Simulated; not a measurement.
HfSO:
```yaml
crystal:
  lattice:
    - [5.64594, 0.00000, 0.00000]
    - [0.00000, 5.64594, 0.00000]
    - [0.00000, 0.00000, 5.64594]
  atoms:
    - { symbol: Hf, position: [0.68007, 0.81993, 0.18007] }
    - { symbol: Hf, position: [0.81993, 0.18007, 0.68007] }
    - { symbol: Hf, position: [0.18007, 0.68007, 0.81993] }
    - { symbol: Hf, position: [0.31993, 0.31993, 0.31993] }
    - { symbol: S, position: [0.91755, 0.41755, 0.08245] }
    - { symbol: S, position: [0.58245, 0.58245, 0.58245] }
    - { symbol: S, position: [0.41755, 0.08245, 0.91755] }
    - { symbol: S, position: [0.08245, 0.91755, 0.41755] }
    - { symbol: O, position: [0.40575, 0.59425, 0.09425] }
    - { symbol: O, position: [0.09425, 0.40575, 0.59425] }
    - { symbol: O, position: [0.90575, 0.90575, 0.90575] }
    - { symbol: O, position: [0.59425, 0.09425, 0.40575] }
```

Tensor components refer to the Cartesian frame of this cell.

**Question.** Give the proper piezoelectric stress tensor with relaxed ions from plane-wave PAW PBEsol.

**Answer.** In C/m², rows x, y, z, Voigt columns; mesh uncertainty up to 0.00.
```
 0.00   0.00   0.00  -0.61   0.00   0.00
 0.00   0.00   0.00   0.00  -0.61   0.00
 0.00   0.00   0.00   0.00   0.00  -0.61
```

The elastic tensor of the same run (GPa):

```
     1    2    3     4     5     6
-  ---  ---  ---  ----  ----  ----
1  228  112  112   0.0   0.0   0.0
2  112  228  112   0.0   0.0   0.0
3  112  112  228   0.0   0.0   0.0
4  0.0  0.0  0.0  62.1   0.0   0.0
5  0.0  0.0  0.0   0.0  62.1   0.0
6  0.0  0.0  0.0   0.0   0.0  62.1
```

**Question.** Convert to strain constants d = e·S.

**Answer.** In pC/N:
```
 0.0   0.0   0.0  -9.9   0.0   0.0
 0.0   0.0   0.0   0.0  -9.9   0.0
 0.0   0.0   0.0   0.0   0.0  -9.9
```

Space group P2_13. The workflow started from a Materials Project entry (that database holds measured and hypothetical structures alike); the Crystallography Open Database copy checked does not list it. Its standing as an ambient phase is unchecked. The PBEsol relaxation kept the symmetry of its start; its stability against distortions is not shown here. The run is not spin-polarised. Signs of piezoelectric constants follow the polarity of the cell as given. Scalar-relativistic: spin–orbit coupling is off unless named, which matters more the heavier the elements.

Potentials: the earlier of the program's two PAW sets. The files were generated under PBE; for other functionals the program regenerates the frozen cores, and for LDA and PBEsol the local potential too.
